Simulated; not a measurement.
Task: Ti (bcc (W type), Im-3m) is relaxed with the unnamed program at the r²SCAN level (PAW). What lattice parameters of the conventional cell result?

Result: a = 3.252 Å.

This is a known high-temperature phase of the composition, computed here at zero pressure and temperature. The cell was relaxed with r²SCAN under the symmetry of its start. At this level the phase is mechanically unstable. The run is not spin-polarised.

Potentials: the later of the program's two PAW sets.
